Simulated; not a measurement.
A starting guess for BP:

```xyz
2
Lattice="0.0000 2.0976 2.0976 2.0976 0.0000 2.0976 2.0976 2.0976 0.0000" Properties=species:S:1:pos:R:3 pbc="T T T"
P      0.0000     0.0000     0.0000
B      2.0976     2.0976     2.0976
```

Problem. What pressure does DFT-PBE with PAW potentials find here?

Solution. 15.9 GPa.

Problem. Cell and atoms are relaxed under the start's symmetry. What changes?

Solution. The volume grows by 8.7 % and the energy changes by -36 meV/atom; space group Fm-3m. Structure at the end of this first relaxation, on a coarse k-mesh:
```xyz
2
Lattice="0.0000 2.1565 2.1565 2.1565 0.0000 2.1565 2.1565 2.1565 0.0000" Properties=species:S:1:pos:R:3 pbc="T T T"
P      0.0000     0.0000     0.0000
B      2.1565     2.1565     2.1565
```

The start of the workflow was typed in or built on a structure type; neither database checked (COD, Materials Project) lists it. It is not the phase usual at ambient conditions (space group No. 216). Symmetry was held in the PBE relaxation; its stability against distortions is not shown here. Its formation energy is positive at this level, so the cell may be metastable or incomplete.

Potentials: the earlier of the program's two PAW sets.
